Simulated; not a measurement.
Rh₂Si (space group Pnma)

```yaml
crystal:
  lattice:
    - [5.36365, 0.00000, 0.00000]
    - [0.00000, 3.92170, 0.00000]
    - [0.00000, 0.00000, 7.39074]
  atoms:
    - { symbol: Si, position: [0.28269, 0.25000, 0.89512] }
    - { symbol: Si, position: [0.71731, 0.75000, 0.10488] }
    - { symbol: Si, position: [0.21731, 0.75000, 0.39512] }
    - { symbol: Si, position: [0.78269, 0.25000, 0.60488] }
    - { symbol: Rh, position: [0.52635, 0.75000, 0.79965] }
    - { symbol: Rh, position: [0.47365, 0.25000, 0.20035] }
    - { symbol: Rh, position: [0.97365, 0.25000, 0.29965] }
    - { symbol: Rh, position: [0.02635, 0.75000, 0.70035] }
    - { symbol: Rh, position: [0.83847, 0.25000, 0.93015] }
    - { symbol: Rh, position: [0.16153, 0.75000, 0.06985] }
    - { symbol: Rh, position: [0.66153, 0.75000, 0.43015] }
    - { symbol: Rh, position: [0.33847, 0.25000, 0.56985] }
```

Equation-of-state scan: isotropic scaling of the cell above, V₀ being its volume. The atoms relax within the cell's symmetry.

All values below come from PBEsol (plane waves to 420 eV, PAW, scalar-relativistic). k mesh 7×10×5 (Γ-centred), Fermi-Dirac smearing 0.05 eV. E stands for the smeared free energy. Compression counts positive. With the shape held, the modulus is that of even scaling; a crystal free to change shape is softer. At this level Rh2Si is a metal. Rh2Si is run without spin polarisation. Rh2Si was relaxed with its symmetry unable to fall. This structure of Rh2Si comes from the Materials Project and wasn't matched to a measured cell, so whether it has been observed is unchecked. The zero of ΔE is the relaxed starting cell. The last digit holds for this mesh only.

| V (Å³/atom) | ΔE (meV/atom) |
|---|---|
| 12.178 | 42.4 |
| 12.372 | 23.1 |
| 12.566 | 10.0 |
| 12.761 | 2.4 |
| 12.955 | 0.0 |
| 13.149 | 2.3 |
| 13.344 | 8.8 |
| 13.538 | withheld |
| 13.732 | 33.4 |

Fit a third-order Birch-Murnaghan form (E₀, V₀, B₀, B₀′ free) to the given rows and predict ΔE at V = 13.538.

Least squares on the 8 given rows: ΔE = E₀ + (9V₀B₀/16)·y²·[2 + (B₀′ − 4)y], y = (V₀/V)^(2/3) − 1, with V₀ = 12.955 Å³/atom, B₀ = 257.8 GPa (160.2 GPa = 1 eV/Å³; the term in eV is multiplied by 1000), B₀′ = 4.93, E₀ = -0.01 meV/atom; root-mean-square residual 0.03 meV/atom. At 13.538 the fit gives 19.3 meV/atom; the calculation gives 19.3 meV/atom, the same to the digits shown. For the pressure the fit gives -10.2 GPa against the computed -10.2 GPa.

(A scan under strain: stresses follow from slopes of the energy per volume, elastic moduli from its curvatures.)
